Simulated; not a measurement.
The cell whose phonons are given is a generated cell of TiC: the first start was made by placing the elements on the sites of a structure type, and the end was not matched to a known phase here, so it may be hypothetical. Known forms of TiC include space group No. 225.

Phonons of a relaxed structure of TiC by density-functional perturbation theory (low response-accuracy setting, no LO–TO term) at Γ and zone-boundary points with q components 0 or ½ of the primitive reciprocal vectors. The numbers are results of PBEsol (plane waves to 420 eV, PAW, scalar-relativistic), not measurements. Γ-centred k-mesh 16×16×12, Fermi–Dirac smearing 0.05 eV. The values are rounded to 5 cm⁻¹; in metals and narrow-gap cells they move by 10 % and more with mesh and smearing.

```xyz
4
Lattice="3.5824 0.0000 0.0000 -1.7912 3.1024 0.0000 0.0000 0.0000 4.2489" Properties=species:S:1:pos:R:3 pbc="T T T"
Ti     0.0000     2.0683     3.1867
Ti     1.7912     1.0341     1.0622
C      0.0000     2.0683     1.0622
C      1.7912     1.0341     3.1867
```

Space group P6₃/mmc (No. 194).

```
q                                 wavenumbers (cm⁻¹; i marks imaginary)
-----------  ----------------------------------------------------------
Γ                        0 (×3), 320 (×3), 390, 580 (×2), 590, 610 (×2)
M (½, 0, 0)   95, 245, 330, 335, 345, 360, 540, 550, 555, 580, 635, 665
A (0, 0, ½)                      215 (×4), 340 (×2), 590 (×4), 645 (×2)
L (½, 0, ½)  255 (×2), 265 (×2), 430 (×2), 560 (×2), 570 (×2), 705 (×2)
```

Task: What do these wavenumbers say about the structure?

Result: No instability shows at these points (nothing beyond 15i cm⁻¹, the threshold used here). Other wavevectors were not sampled, so this does not prove stability.

No spin polarisation in the result.
